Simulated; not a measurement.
InMo2N:
```
CELL_PARAMETERS angstrom
      3.17678     0.00000     0.00000
     -1.58839     2.75117     0.00000
      0.00000     0.00000    13.26584
ATOMIC_POSITIONS crystal
  In 0.33333 0.66667 0.75000
  In 0.66667 0.33333 0.25000
  Mo 0.33333 0.66667 0.07567
  Mo 0.66667 0.33333 0.57567
  Mo 0.66667 0.33333 0.92433
  Mo 0.33333 0.66667 0.42433
  N  0.00000 0.00000 0.00000
  N  0.00000 0.00000 0.50000
```

Relaxed with PBEsol. Special points in fractions of this cell's reciprocal vectors: Γ (0.000, 0.000, 0.000); M (0.500, 0.000, 0.000); K (0.333, 0.333, 0.000); A (0.000, 0.000, 0.500); L (0.500, 0.000, 0.500); H (0.333, 0.333, 0.500).

Problem. List the band energies nearest the Fermi level at these points for plane-wave PAW PBEsol with spin–orbit coupling.

Solution. In eV from the Fermi level; about four levels below and three above (degenerate sets whole), none deeper than 8.9 eV; points with the same levels are listed once.

```
k                    below                above
-  -----------------------  -------------------
Γ  -0.07 -0.07 -0.04 -0.04  1.01 1.01 1.07 1.07
M  -0.10 -0.10 -0.04 -0.04  0.40 0.40 0.57 0.57
K  -0.49 -0.49 -0.14 -0.14  0.88 0.88 1.53 1.53
A  -0.11 -0.11 -0.11 -0.11  1.02 1.02 1.02 1.02
L  -0.13 -0.13 -0.13 -0.13  0.03 0.03 0.03 0.03
H  -1.29 -1.29 -1.20 -1.20  0.04 0.04 0.10 0.10
```

Space group P6_3/mmc. The start of the workflow was typed in or built on a structure type; neither database checked (COD, Materials Project) lists it. Its standing as an ambient phase is unchecked. Symmetry was held in the PBEsol relaxation. At this level the phase is mechanically unstable. The workflow began spin-polarised and lost its moments.

Potentials: the earlier of the program's two PAW sets. The files were generated under PBE; for other functionals the program regenerates the frozen cores, and for LDA and PBEsol the local potential too.
